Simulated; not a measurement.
AlCr2C:
```cif
data_C2Al2Cr4
_chemical_formula_sum 'Al2 Cr4 C2'
_space_group_name_H-M_alt 'P 1'
_space_group_IT_number 1
_cell_length_a 2.81250
_cell_length_b 2.81250
_cell_length_c 12.59488
_cell_angle_alpha 90.000
_cell_angle_beta 90.000
_cell_angle_gamma 120.000
loop_
_space_group_symop_operation_xyz
  'x, y, z'
loop_
_atom_site_label
_atom_site_type_symbol
_atom_site_fract_x
_atom_site_fract_y
_atom_site_fract_z
_atom_site_occupancy
Al1 Al 0.66667 0.33333 0.25000 1
Al2 Al 0.33333 0.66667 0.75000 1
Cr1 Cr 0.33333 0.66667 0.41567 1
Cr2 Cr 0.66667 0.33333 0.58433 1
Cr3 Cr 0.66667 0.33333 0.91567 1
Cr4 Cr 0.33333 0.66667 0.08433 1
C1 C 0.00000 0.00000 0.50000 1
C2 C 0.00000 0.00000 0.00000 1
```

Relaxed with PBEsol.

Decompose the optical modes at the zone centre into irreducible representations, and say which are infrared and Raman allowed.

Point group 6/mmm: Γ_opt = A1g + 2A2u + 2B1g + 2B2u + E1g + 2E1u + 2E2g + 2E2u. Infrared: A2u, E1u. Raman: A1g, E1g, E2g.

Assign frequencies (DFPT, PBEsol (plane waves, PAW)).

E2u 100, E2g 163, B2u 168, E1u 191, B1g 269, E1g 270, E2g 276, A2u 350, A1g 364, B1g 389, E1u 696, B2u 697, A2u 698, E2u 698 cm⁻¹.

Subscripts of B labels follow the axes of the standard setting.

Space group P6_3/mmc. Symmetry was held in the PBEsol relaxation; of distortions, only those at the zone centre were tested. The run is not spin-polarised. As this level gives no gap, phonon frequencies hold no LO–TO term and depend on the k-mesh and smearing (Fermi–Dirac, 0.1 eV here).

Potentials: the earlier of the program's two PAW sets. The files were generated under PBE; for other functionals the program regenerates the frozen cores, and for LDA and PBEsol the local potential too.
